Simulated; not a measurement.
CdSe with oxygen replacing Se: gradients before and after relaxing the atoms

Start: a supercell of CdSe (wurtzite type, P6_3mc) built from a structure deposited in the COD (the entry's cell lengths or inner coordinates differ somewhat from later room-temperature determinations), with all atoms left at the host's positions.

```
Cd O Se
1.0
    12.90000    0.00000    0.00000
    -4.30000    7.44782    0.00000
     0.00000    0.00000   14.04000
Cd O Se
24 1 23
Direct
  0.11111 0.33333 0.00000
  0.11111 0.33333 0.50000
  0.11111 0.83333 0.00000
  0.11111 0.83333 0.50000
  0.44444 0.33333 0.00000
  0.44444 0.33333 0.50000
  0.44444 0.83333 0.00000
  0.44444 0.83333 0.50000
  0.77778 0.33333 0.00000
  0.77778 0.33333 0.50000
  0.77778 0.83333 0.00000
  0.77778 0.83333 0.50000
  0.22222 0.16667 0.25000
  0.22222 0.16667 0.75000
  0.22222 0.66667 0.25000
  0.22222 0.66667 0.75000
  0.55556 0.16667 0.25000
  0.55556 0.16667 0.75000
  0.55556 0.66667 0.25000
  0.55556 0.66667 0.75000
  0.88889 0.16667 0.25000
  0.88889 0.16667 0.75000
  0.88889 0.66667 0.25000
  0.88889 0.66667 0.75000
  0.11111 0.33333 0.19250
  0.11111 0.33333 0.69250
  0.11111 0.83333 0.19250
  0.11111 0.83333 0.69250
  0.44444 0.33333 0.19250
  0.44444 0.33333 0.69250
  0.44444 0.83333 0.19250
  0.44444 0.83333 0.69250
  0.77778 0.33333 0.19250
  0.77778 0.33333 0.69250
  0.77778 0.83333 0.19250
  0.77778 0.83333 0.69250
  0.22222 0.16667 0.44250
  0.22222 0.16667 0.94250
  0.22222 0.66667 0.44250
  0.22222 0.66667 0.94250
  0.55556 0.16667 0.44250
  0.55556 0.16667 0.94250
  0.55556 0.66667 0.44250
  0.55556 0.66667 0.94250
  0.88889 0.16667 0.44250
  0.88889 0.16667 0.94250
  0.88889 0.66667 0.44250
  0.88889 0.66667 0.94250
```

Sites (sets of like atoms) are named by element and the number of their first atom in this list.

All values are calculated (DFT, PBE, plane waves and PAW, scalar-relativistic, 420 eV cutoff, Γ-centred 2×3×2 k-points, Fermi–Dirac smearing 0.01 eV), not measured.

The largest force at the start is 1.5 eV/Å. Relaxing the ions at fixed cell moves them by 0.422 Å at most (atom 1, Cd) and 0.133 Å rms.

```csv
site,atom,moved (Å),first shell before,first shell after,V_zz before (10²¹ V/m²),η before
Cd1,1,0.422,3 Se at 2.61 Å; also 1 O at 2.70 Å,"1 O at 2.26 Å, 3 Se at 2.67 Å",8.65,0.00
Cd2,2,0.111,4 Se at 2.61–2.70 Å,4 Se at 2.62–2.64 Å,3.07,0.00
Cd7,7,0.032,4 Se at 2.61–2.70 Å,4 Se at 2.63–2.65 Å,3.02,0.01
Cd11,11,0.025,4 Se at 2.61–2.70 Å,4 Se at 2.63–2.65 Å,3.01,0.01
Cd12,12,0.062,4 Se at 2.61–2.70 Å,4 Se at 2.64–2.66 Å,3.04,0.02
Cd13,13,0.331,3 Se at 2.61–2.70 Å; also 1 O at 2.61 Å,"1 O at 2.28 Å, 3 Se at 2.68–2.73 Å",5.24,0.70
Cd15,15,0.340,3 Se at 2.61–2.70 Å; also 1 O at 2.61 Å,"1 O at 2.27 Å, 3 Se at 2.68–2.71 Å",5.25,0.71
Cd21,21,0.368,3 Se at 2.61–2.70 Å; also 1 O at 2.61 Å,"1 O at 2.26 Å, 3 Se at 2.68–2.69 Å",5.29,0.71
O,25,0.026,4 Cd at 2.61–2.70 Å,4 Cd at 2.26–2.28 Å,-0.90,0.16
Se27,27,0.038,4 Cd at 2.61–2.70 Å,4 Cd at 2.64–2.73 Å,2.76,0.79
Se37,37,0.158,4 Cd at 2.61–2.70 Å,4 Cd at 2.64–2.68 Å,-1.24,0.20
Se38,38,0.110,4 Cd at 2.61–2.70 Å,4 Cd at 2.64–2.67 Å,-1.36,0.71
Se39,39,0.156,4 Cd at 2.61–2.70 Å,4 Cd at 2.64–2.68 Å,-1.25,0.20
Se40,40,0.106,4 Cd at 2.61–2.70 Å,4 Cd at 2.64–2.67 Å,-1.36,0.72
Se45,45,0.167,4 Cd at 2.61–2.70 Å,4 Cd at 2.64–2.68 Å,-1.25,0.23
Se46,46,0.120,4 Cd at 2.61–2.70 Å,4 Cd at 2.64–2.67 Å,-1.37,0.71
```

**Question.** How do the gradients change?

**Answer.** 

| site | atom | V_zz after | η after | change of V_zz |
| --- | --- | --- | --- | --- |
| Cd1 | 1 | -3.27 | 0.09 | -11.92 |
| Cd2 | 2 | -1.78 | 0.04 | -4.85 |
| Cd7 | 7 | 1.17 | 0.96 | -1.85 |
| Cd11 | 11 | 1.43 | 0.75 | -1.58 |
| Cd12 | 12 | 0.64 | 0.74 | -2.40 |
| Cd13 | 13 | -3.51 | 0.58 | -8.75 |
| Cd15 | 15 | -3.57 | 0.59 | -8.82 |
| Cd21 | 21 | -3.95 | 0.18 | -9.24 |
| O | 25 | 0.66 | 0.54 | – |
| Se27 | 27 | 7.84 | 0.43 | +5.08 |
| Se37 | 37 | 4.16 | 0.52 | – |
| Se38 | 38 | 5.20 | 0.50 | – |
| Se39 | 39 | 4.35 | 0.52 | – |
| Se40 | 40 | 5.17 | 0.51 | – |
| Se45 | 45 | 4.46 | 0.53 | – |
| Se46 | 46 | 5.33 | 0.44 | – |

The largest change of V_zz along a kept axis is on Cd1, from 8.65 to -3.27. In per cent, |V_zz| changes by -79 to -53 on Cd, +184 on Se (all sites that start above 0.5, bar those whose gradient vanishes or changes sign or whose main axis turns by over 40°). Where |V_zz| stays above 0.1 and the axes keep their order, η moves most on Cd7, from 0.01 to 0.96. V_zz changes sign on Cd1 (same axis), Cd21 (axis turned by 13°), Cd15 (axis turned by 11°), Cd13 (axis turned by 10°), Cd2 (same axis), Cd22 (axis turned by 39°), Se26 (same axis), Se36 (axis turned by 22°) and 6 more sites (not all in the table). On Se46, Se40, Se38, Se45, Se39, Se37, O, Cd14 and 15 more sites (not all in the table) the largest principal value lies along another axis in the second run, so the two V_zz can't be compared directly. The table leaves out 32 of the 48 sites, with |V_zz| up to 4.99; their tensors move by 4.07 at most along any direction. The statements above cover all sites. The host's own positions weren't relaxed first, so part of the change far from the defect can be the host's relaxation.

The defect repeats with the cell of 48 atoms, so it feels its images: sites between two images don't show the values beside a lone defect, and zeros or small values of η there can come from the images' arrangement. Cd and Se carry a gradient in the pure host already, so the values there aren't the defect's effect alone. Without spin–orbit coupling (the program notes it for Cd) the gradients can shift by some per cent, and by up to a factor of two, as the program warns.
Before: With a gap of 0.6 eV on this mesh, small gradients can still move by 0.1 × 10²¹ V/m² or more as the k-mesh gets denser. The neighbours have not yet relaxed around the defect (largest force 1.5 eV/Å), so a real crystal will differ.
After: With a gap of 0.4 eV on this mesh, small gradients can still move by 0.1 × 10²¹ V/m² or more as the k-mesh gets denser.

Of two timed runs behind this (inputs of 48 atoms), the shorter took 1.8 min of wall time and the longer 6.1 min, on 4 threads of AMD EPYC 9R45 (Zen 5). Launch command: `dft run input.yaml --threads 4 --pin off --max-ram 10240MiB --backend cpu --events-out ev --progress --plain --runs-dir out`. The machines were shared with other jobs. The program was a development build.
